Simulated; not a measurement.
PbS (zinc blende, F-43m), PBEsol in a plane-wave PAW code. The conduction-band minimum lies at X, with 3 equivalent valleys. Second derivatives d²E/dk² of the lowest band at one valley (eV·Å²), along Cartesian directions:

```
direction  d²E/dk²
---------  -------
[100]        4.374
[010]        21.50
[001]        21.50
[110]        12.94
[101]        12.94
[011]        21.51
```

Q: Find the principal effective masses, the density-of-states mass and the conductivity mass.

A: Off-diagonal terms follow from H_xy = H[110] − (H_xx + H_yy)/2, and m*/mₑ = 7.620 eV·Å² over each eigenvalue: 0.35, 0.35, 1.7. One valley's DOS mass (m₁m₂m₃)^(1/3) = 0.60, conductivity mass 3/(Σ 1/mᵢ) = 0.48 mₑ.

Q: What effective density of states Nc follows at 300 K for parabolic valleys?

A: Nc = 2.509e19 × 3 × (0.60)^(3/2) ≈ 3.5e19 cm⁻³.

Q: With the computed static dielectric constant 11.8 (mean of the diagonal), estimate a hydrogenic donor's binding energy and radius.

A: E = 13.606 eV × 0.48/11.8² ≈ 47 meV; a = 0.529 Å × ε/m* ≈ 13 Å. Semilocal masses tend to be too small where the gap is.

Q: With ε∞ = 7.42 and ω_LO = 224 cm⁻¹, what Fröhlich coupling constant follows?

A: α = (1/ε∞ − 1/ε0) √(m* × 13.606 eV/ħω_LO) = 0.77.

The start of the workflow was typed in or built on a structure type; neither database checked (COD, Materials Project) lists it. It is not the phase usual at ambient conditions (space group No. 225). Symmetry was held in the PBEsol relaxation. At this level the phase is mechanically unstable. Spin–orbit coupling is left out wherever it is not named.

Potentials: the earlier of the program's two PAW sets. The files were generated under PBE; for other functionals the program regenerates the frozen cores, and for LDA and PBEsol the local potential too.
